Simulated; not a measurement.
According to PBE (plane waves, PAW), Zr in the hexagonal phase (P6/mmm; Zr on 1a, Zr on 2d) relaxes to a = 5.043 Å, c = 3.149 Å.

Electronic character: metallic (no gap). Gap from PBE with spin–orbit coupling: none (metallic).

The bulk modulus is 95.3 GPa.

This is a known high-pressure phase of the composition, computed here at zero pressure and temperature. The PBE relaxation kept the symmetry of its start; whether a distortion lowers the energy is not shown. The run is not spin-polarised. Axis ratios of metals converge slowly with the k-mesh, so a and c are less sure than the volume. Scalar-relativistic: spin–orbit coupling is off unless named, which matters more the heavier the elements.

Potentials: the earlier of the program's two PAW sets.
